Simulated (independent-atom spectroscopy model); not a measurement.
X-ray reflectivity of V / Cu / GaN

Model calculation of the specular X-ray reflectivity by Parratt recursion with Névot-Croce roughness and Henke factors; no beam divergence or background; θ is the grazing angle of incidence, not 2θ. Photon energy 8047.8 eV; layers from the top.

```tsv
layer	density (g/cm³)	thickness (nm)	roughness of its top (nm)
V	5.95	19.3	0.47
Cu	7.93	4.73	0.57
GaN	6.15	substrate	0.41
```

(θ (°), log₁₀ R): (0.090, -0.02), (0.130, -0.03), (0.170, -0.05), (0.210, -0.07), (0.250, -0.09), (0.290, -0.14), (0.330, -0.28), (0.370, -0.95), (0.410, -0.95), (0.450, -1.32), (0.490, -2.10), (0.530, -1.69), (0.570, -1.66), (0.610, -2.09), (0.650, -2.84), (0.690, -2.38), (0.730, -2.23), (0.770, -2.47), (0.810, -3.00), (0.850, -3.07), (0.890, -2.85), (0.930, -2.92), (0.970, -3.16), (1.010, -3.30), (1.050, -3.31), (1.090, -3.44), (1.130, -3.63), (1.170, -3.56), (1.210, -3.46), (1.250, -3.59), (1.290, -4.02), (1.330, -4.21), (1.370, -3.83), (1.410, -3.72), (1.450, -3.93), (1.490, -4.52), (1.530, -4.55), (1.570, -4.14), (1.610, -4.09), (1.650, -4.35)

The reflectivity stays below one half from 0.37° on. Away from its ends the grid shows 6 minima deeper than 0.02 in log₁₀ R, and log₁₀ R is -4.4 at 1.65°.
